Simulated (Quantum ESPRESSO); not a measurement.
Field gradients of Ba₂ZnWO₆ from the PAW reconstruction of the field gradient on a scalar-relativistic PBE ground state (a modified build of Quantum ESPRESSO, JTH datasets). The input of pw.x:

```
&CONTROL
  calculation = 'scf'
  prefix = 'x'
  pseudo_dir = './pseudo'
  outdir = './out'
  tprnfor = .true.
/
&SYSTEM
  ibrav = 0
  nat = 10
  ntyp = 4
  ecutwfc = 45
  ecutrho = 180
  occupations = 'fixed'
  nbnd = 45
/
&ELECTRONS
  conv_thr = 1e-11
/
ATOMIC_SPECIES
Ba 137.327 Ba.GGA_PBE-JTH.UPF
Zn 65.380 Zn.GGA_PBE-JTH.UPF
W 183.840 W.GGA_PBE-JTH.UPF
O 15.999 O.GGA_PBE-JTH.UPF
CELL_PARAMETERS angstrom
    0.000000000000     4.130250000000     4.130250000000
    4.130250000000     0.000000000000     4.130250000000
    4.130250000000     4.130250000000     0.000000000000
ATOMIC_POSITIONS crystal
Ba     0.750000000000     0.750000000000     0.750000000000
Ba     0.250000000000     0.250000000000     0.250000000000
Zn     0.500000000000     0.500000000000     0.500000000000
W      0.000000000000     0.000000000000     0.000000000000
O      0.762340000000     0.237660000000     0.762340000000
O      0.237660000000     0.762340000000     0.237660000000
O      0.762340000000     0.237660000000     0.237660000000
O      0.237660000000     0.762340000000     0.762340000000
O      0.762340000000     0.762340000000     0.237660000000
O      0.237660000000     0.237660000000     0.762340000000
K_POINTS automatic
5 5 5 0 0 0
```
The geometry is a computed Materials Project entry, not a measured one. It is Ba2ZnWO6 in Fm-3m; whether this form has been observed was not checked. Stability against distortions was not tested. Forces on the atoms reach 0.47 eV/Å at this level. The run has no spin polarisation.

Vzz is the sum of three terms, each taken along its main axis: the smooth valence density, the ions (nucleus and frozen core) with the augmentation charges of all other spheres, and the all-electron minus smooth density in the atom's own sphere. The split hangs on the datasets.  Cores are frozen. Against all-electron runs on small test molecules, this scheme's |Vzz| missed by −2 to +6 % on O.

| site | smooth valence density | ions and other spheres | own sphere | Vzz (a.u.) |
|---|---|---|---|---|
| O (atoms 5, 6, 7, 8, 9, 10) | -0.191 | 0.284 | [?] | [?] |

Problem. Fill in the missing entries.

Solution. 
- O (atoms 5, 6, 7, 8, 9, 10), own sphere: 0.269
- O (atoms 5, 6, 7, 8, 9, 10), Vzz (a.u.): 0.362
